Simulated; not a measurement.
The cell whose phonons are given is a generated cell of Mo: the first start was made by placing the elements on the sites of a structure type, and the end was not matched to a known phase here, so it may be hypothetical. Known forms of Mo include space group No. 229.

Phonons of a relaxed structure of Mo by density-functional perturbation theory (low response-accuracy setting, no LO–TO term) at Γ and zone-boundary points with q components 0 or ½ of the primitive reciprocal vectors. All values below come from r2SCAN (plane waves to 500 eV, PAW, scalar-relativistic). Γ-centred k-mesh 18×18×18, Fermi–Dirac smearing 0.05 eV. The values are rounded to 5 cm⁻¹; in metals and narrow-gap cells they move by 10 % and more with mesh and smearing.

```yaml
crystal:
  lattice:
    - [2.58656, 0.00000, 0.00000]
    - [0.00000, 2.58656, 0.00000]
    - [0.00000, 0.00000, 2.58656]
  atoms:
    - { symbol: Mo, position: [0.00000, 0.00000, 0.00000] }
```

Space group Pm-3m (No. 221), simple cubic type.

Is this structure dynamically stable at those wavevectors?

It is dynamically unstable: imaginary modes at X (½, 0, 0) (125i cm⁻¹), M (½, ½, 0) (210i cm⁻¹).

Give the phonon wavenumbers.


```json
[
 {"q": "Γ", "wavenumbers (cm⁻¹; i marks imaginary)": "0 (×3)"},
 {"q": "X (½, 0, 0)", "wavenumbers (cm⁻¹; i marks imaginary)": "125i (×2), 250"},
 {"q": "M (½, ½, 0)", "wavenumbers (cm⁻¹; i marks imaginary)": "210i, 165 (×2)"},
 {"q": "R (½, ½, ½)", "wavenumbers (cm⁻¹; i marks imaginary)": "185 (×3)"}
]
```

The atoms are displaced along the most unstable mode at M (½, ½, 0) (largest move 0.15 Å) and cell and atoms are relaxed. What results?

The pattern moves Mo by 1.00 (largest amplitude of each element, relative to the largest of all) and lowers the symmetry to P4/nmm (No. 129) in a cell of 2 atoms. On relaxation it does not go back: it reaches Im-3m (No. 229), bcc (W type), 1.22 eV/atom below the parent; volume -9.6 %.

```cif
data_Mo2
_chemical_formula_sum 'Mo2'
_space_group_name_H-M_alt 'Im-3m'
_space_group_IT_number 229
_space_group_name_Hall '-I 4 2 3'
_cell_length_a 3.15086
_cell_length_b 3.15086
_cell_length_c 3.15086
_cell_angle_alpha 90.000
_cell_angle_beta 90.000
_cell_angle_gamma 90.000
loop_
_atom_site_label
_atom_site_type_symbol
_atom_site_symmetry_multiplicity
_atom_site_Wyckoff_symbol
_atom_site_fract_x
_atom_site_fract_y
_atom_site_fract_z
_atom_site_occupancy
Mo1 Mo 2 a 0.00000 0.00000 0.00000 1
```
(The calculation used a cell of 1 atom; values per cell refer to that cell.)

The atoms are displaced along the most unstable mode at X (½, 0, 0) (one member of a degenerate set) (largest move 0.15 Å) and cell and atoms are relaxed. What results?

The pattern moves Mo by 1.00 (largest amplitude of each element, relative to the largest of all) and lowers the symmetry to Pmma (No. 51) in a cell of 2 atoms. On relaxation it does not go back: it reaches Cmmm (No. 65), 0.30 eV/atom below the parent; volume -3.8 %.

Space group Cmmm (No. 65); a = 2.6277 Å, b = 5.0367 Å, c = 2.5159 Å, α = 90.00°, β = 90.00°, γ = 90.00°

| atom | site | symmetry | x | y | z |
|---|---|---|---|---|---|
| Mo | 2a | mmm | 0.0000 | 0.0000 | 0.0000 |
(The calculation used a cell of 1 atom; values per cell refer to that cell.)

No spin polarisation in the result.
